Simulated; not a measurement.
Cs$_{2}$NaBiF$_{6}$:
```
CELL_PARAMETERS angstrom
      0.00000     4.46379     4.46379
      4.46379     0.00000     4.46379
      4.46379     4.46379     0.00000
ATOMIC_POSITIONS crystal
  Cs 0.25000 0.25000 0.25000
  Cs 0.75000 0.75000 0.75000
  Na 0.50000 0.50000 0.50000
  Bi 0.00000 0.00000 0.00000
  F  0.25050 0.25050 0.74950
  F  0.74950 0.74950 0.25050
  F  0.74950 0.25050 0.25050
  F  0.25050 0.74950 0.74950
  F  0.25050 0.74950 0.25050
  F  0.74950 0.25050 0.74950
```

Relaxed with LDA.

Decompose the optical modes at the zone centre into irreducible representations, and say which are infrared and Raman allowed.

Point group m-3m: Γ_opt = A1g + Eg + T1g + 4T1u + 2T2g + T2u. Infrared: T1u. Raman: A1g, Eg, T2g.

Assign frequencies (DFPT, DFT-LDA with PAW potentials; without the LO–TO term).

T1g 44, T2g 66, T1u 75, T2u 97, T1u 106, T2g 161, T1u 226, T1u 328, Eg 377, A1g 472 cm⁻¹.

Space group Fm-3m. The first step of the workflow began from a Materials Project structure, measured or hypothetical; the Crystallography Open Database files this formula in space group No. 225, but the cells were not matched. Whether it is the stable phase at ambient conditions was not checked. The cell was relaxed with LDA under the symmetry of its start; of distortions, only those at the zone centre were tested. Scalar-relativistic: spin–orbit coupling is off unless named, which matters more the heavier the elements.

Potentials: the later of the program's two PAW sets.
